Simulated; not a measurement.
With PBE in a plane-wave PAW code, TiGa₂ in the orthorhombic phase (Fddd; Ga on 16f, Ti on 8b) relaxes to a = 5.262 Å, b = 8.192 Å, c = 9.238 Å. Its formation energy from the elements is -0.22 eV/atom, with no fitted shifts.

Electronic character: metallic (no gap).

The start of the workflow was typed in or built on a structure type; neither database checked (COD, Materials Project) lists it. Whether it is the stable phase at ambient conditions was not checked. The PBE relaxation kept the symmetry of its start; its stability against distortions is not shown here. The run is not spin-polarised. Axis ratios of metals converge slowly with the k-mesh, so a and c are less sure than the volume. The references are the lowest solids computed at this level, not always the standard phases. Spin–orbit coupling is left out wherever it is not named.

Potentials: the later of the program's two PAW sets.
